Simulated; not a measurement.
A relaxed structure of NiO is spoiled in several ways and relaxed again each time (noise and exchanges are one random draw each; squeezed and stretched starts keep its symmetry, which their runs cannot lower; pressure is positive under compression). All values below come from PBE (plane waves to 420 eV, PAW, scalar-relativistic).

```cif
data_Ni4O4
_chemical_formula_sum 'O4 Ni4'
_space_group_name_H-M_alt 'Fm-3m'
_space_group_IT_number 225
_space_group_name_Hall '-F 4 2 3'
_cell_length_a 4.21590
_cell_length_b 4.21590
_cell_length_c 4.21590
_cell_angle_alpha 90.000
_cell_angle_beta 90.000
_cell_angle_gamma 90.000
loop_
_atom_site_label
_atom_site_type_symbol
_atom_site_symmetry_multiplicity
_atom_site_Wyckoff_symbol
_atom_site_fract_x
_atom_site_fract_y
_atom_site_fract_z
_atom_site_occupancy
O1 O 4 a 0.00000 0.00000 0.00000 1
Ni1 Ni 4 b 0.50000 0.50000 0.50000 1
```
(The calculation used a cell of 2 atoms; values per cell refer to that cell.)

```
change                                                        first pressure (GPa)  largest first force (eV/Å)  released (eV/atom)  moves                  outcome  final group  E − E(parent) (eV/atom)
------------------------------------------------------------  --------------------  --------------------------  ------------------  -----  -----------------------  -----------  -----------------------
with every coordinate shifted by Gaussian noise of σ = 0.1 Å                    10                         1.4                0.07     20  same energy, other cell         I4mm                    -0.01
stretched uniformly to 115 % of its volume                                     -18                         0.0                0.09      7               (withheld)   (withheld)               (withheld)
squeezed uniformly to 88 % of its volume                                (withheld)                         0.0          (withheld)     10               (withheld)   (withheld)               (withheld)
```

### Question
Fill in the missing entries.

### Answer

- squeezed uniformly to 88 % of its volume, first pressure (GPa): 27
- squeezed uniformly to 88 % of its volume, released (eV/atom): 0.08
- squeezed uniformly to 88 % of its volume, outcome: returns to the parent
- squeezed uniformly to 88 % of its volume, final group: Fm-3m
- squeezed uniformly to 88 % of its volume, E − E(parent) (eV/atom): 0.00
- stretched uniformly to 115 % of its volume, outcome: returns to the parent
- stretched uniformly to 115 % of its volume, final group: Fm-3m
- stretched uniformly to 115 % of its volume, E − E(parent) (eV/atom): 0.00

First-step values come from each run's starting, coarser k-mesh (9×9×9, 10×10×10). The runs use different k-meshes, so differences are rounded accordingly. Spin states reached: ferromagnetic; spin orders were not searched systematically. Real NiO is an antiferromagnetic insulator. No Hubbard U is applied. A magnetic insulating state can be missed without it.
